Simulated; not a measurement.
Cd4SnO2 and its competing phases

The calculation used an electronic-structure code, DFT PBE, scalar-relativistic, plane waves, PAW. All cells share a 420 eV cutoff and Γ-centred k meshes spaced about 0.3 Å⁻¹ or finer (0.25 for metals, 2π included). No spin polarisation.

Formation energies are uncorrected and refer to the elements' standard structures at the same level (O₂ as a molecule). The references include grey tin.

Temperature and zero-point effects are left out. Weakly bound directions are ill-defined at this level, which has no dispersion term (Cd4SnO2 P-3m1).

The competitors are the elements and 10 reference phases of this chemical system (from databases or known types, among them Cd2SnO4, CdO, CdO2, CdSn, CdSnO3, Sn2O, Sn3O, Sn3O4), relaxed at the same level; other known phases may be missing.

The candidate was reached from: a cell proposed by chemical analogy.

```yaml
crystal:
  lattice:
    - [3.16926, 0.00000, 0.00000]
    - [-1.58463, 2.74466, 0.00000]
    - [0.00000, 0.00000, 17.42165]
  atoms:
    - { symbol: Cd, position: [0.33333, 0.66667, 0.73146] }
    - { symbol: Cd, position: [0.66667, 0.33333, 0.26854] }
    - { symbol: Cd, position: [0.33333, 0.66667, 0.42374] }
    - { symbol: Cd, position: [0.66667, 0.33333, 0.57625] }
    - { symbol: Sn, position: [0.00000, 0.00000, 0.00000] }
    - { symbol: O, position: [0.33333, 0.66667, 0.06056] }
    - { symbol: O, position: [0.66667, 0.33333, 0.93944] }
```

Problem. Into what would it decompose?

Solution. Its formation energy is -0.579 eV/atom. The lowest competing mixture at this composition is this:

| phase | space group | source | share of atoms | ΔE_f (eV/atom) |
| --- | --- | --- | --- | --- |
| Cd | - | element | 0.5714 | -0.0060 |
| SnO2 | P4_2/mnm (No. 136) | Materials Project | 0.4286 | -1.612 |

The lowest database cell of Cd (-0.0060) lies slightly below the reference, hence the non-zero entry.

The mixture lies at -0.694 eV/atom, and the candidate lies 115 meV/atom above it. It is metastable at best. Phonons aren't part of this comparison.
